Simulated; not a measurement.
MgIn2O4:
```
CELL_PARAMETERS angstrom
      0.00000     4.47542     4.47542
      4.47542     0.00000     4.47542
      4.47542     4.47542     0.00000
ATOMIC_POSITIONS crystal
  In 0.62500 0.62500 0.62500
  In 0.12500 0.62500 0.62500
  In 0.62500 0.12500 0.62500
  In 0.62500 0.62500 0.12500
  Mg 0.25000 0.25000 0.25000
  Mg 0.00000 0.00000 0.00000
  O  0.86892 0.86892 0.86892
  O  0.39324 0.86892 0.86892
  O  0.86892 0.39324 0.86892
  O  0.86892 0.86892 0.39324
  O  0.38108 0.38108 0.38108
  O  0.85676 0.38108 0.38108
  O  0.38108 0.85676 0.38108
  O  0.38108 0.38108 0.85676
```

Relaxed with PBEsol. Special points in fractions of this cell's reciprocal vectors: Γ (0.000, 0.000, 0.000); X (0.500, 0.000, 0.500); U (0.625, 0.250, 0.625); K (0.375, 0.375, 0.750); L (0.500, 0.500, 0.500); W (0.500, 0.250, 0.750).

Task: List the band energies nearest the valence-band maximum at these points for DFT-PBEsol with PAW potentials.

Result: In eV from the valence-band maximum; about four levels below and three above (degenerate sets whole), none deeper than 8.9 eV; points with the same levels are listed once.

```
k                          below                above
-  -----------------------------  -------------------
Γ     -0.06 -0.06 0.00 0.00 0.00  1.92 5.54 5.54 5.54
X        -0.46 -0.46 -0.11 -0.11  5.08 5.08 6.70 6.70
U        -0.68 -0.54 -0.33 -0.10       5.04 5.31 6.03
L  -0.59 -0.59 -0.30 -0.07 -0.07  4.27 4.92 6.57 6.57
W        -0.69 -0.69 -0.26 -0.26  5.26 5.26 6.22 6.22
```

Space group Fd-3m (spinel). The cell is a constructed one: a structure type filled with these elements; the Crystallography Open Database copy checked does not list it. Its standing as an ambient phase is unchecked. Symmetry was held in the PBEsol relaxation; its stability against distortions is not shown here. Scalar-relativistic: spin–orbit coupling is off unless named, which matters more the heavier the elements.

Potentials: the earlier of the program's two PAW sets. The files were generated under PBE; for other functionals the program regenerates the frozen cores, and for LDA and PBEsol the local potential too.
